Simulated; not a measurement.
**ZrN (rock salt): frozen-phonon scan**

Relaxed ZrN (rock salt):

```
ZrN
1.0
    0.00000     4.59522     4.59522
    2.29761     2.29761     4.59522
    2.29761     2.29761     0.00000
N Zr
2 2
Direct
  0.00000   0.00000   0.00000
  0.50000   0.00000   0.00000
  0.00000   0.50000   0.50000
  0.50000   0.50000   0.50000
```

The atoms are displaced by Q × the pattern below (from a DFPT mode at X = (0.5, 0.5, 0.0), largest move 1; Q in Å), at fixed cell. (q is in reciprocal vectors of the primitive cell; the cell shown is doubled to hold the pattern.)

```csv
atom,x,y,z
N1,0.000,0.000,0.383
N2,0.000,0.000,-0.383
Zr3,0.000,0.000,1.000
Zr4,0.000,0.000,-1.000
```

The numbers are results of PBE (plane waves to 420 eV, PAW, scalar-relativistic), not measurements. k mesh 17×17×17 (Γ-centred), Fermi-Dirac smearing 0.05 eV. Energies are smeared free energies. Stress and pressure are positive under compression. With partly filled bands, energies and forces of such displacements shift with the k mesh and the smearing. The PAW data are the program's earlier set. ZrN is run without spin polarisation. ZrN was relaxed with its symmetry unable to fall. The zero of ΔE is the undisplaced structure.

| Q (Å) | ΔE (meV/cell) | P (GPa) | −dE/dQ from forces (eV/Å) |
|---|---|---|---|
| -0.180 | 591 | 4.5 | 6.829 |
| -0.150 | 406 | 3.1 | 5.523 |
| -0.120 | 258 | 2.0 | 4.360 |
| -0.090 | 145 | 1.1 | 3.229 |
| -0.060 | 64 | 0.5 | 2.140 |
| -0.030 | 16 | 0.1 | 1.067 |
| 0.000 | 0 | 0.0 | 0.000 |
| 0.030 | 16 | 0.1 | -1.067 |
| 0.060 | 64 | 0.5 | -2.140 |
| 0.090 | 145 | 1.1 | -3.229 |
| 0.120 | 258 | 2.0 | -4.360 |
| 0.150 | 406 | 3.1 | -5.523 |
| 0.180 | 591 | 4.5 | -6.829 |

Key numbers:

| Property | Value |
|---|---|
| Energy at Q = 0.180 Å | 591 meV/cell |
| Space group of the distorted cell | P4/nmm (No. 129), lowered from Fm-3m |
| Symmetry of the curve | even: the same for both signs |
| Shape of the curve | a single well with its minimum at or next to zero displacement |
| Harmonic wavenumber from the curvature (finite differences) | 228 cm⁻¹ |
| Wavenumber by perturbation theory (DFPT, on another k mesh) | 228 cm⁻¹ |

(For displaced atoms, the force is minus the slope of the energy, and its curvature is a force constant, which sets phonon frequencies.)
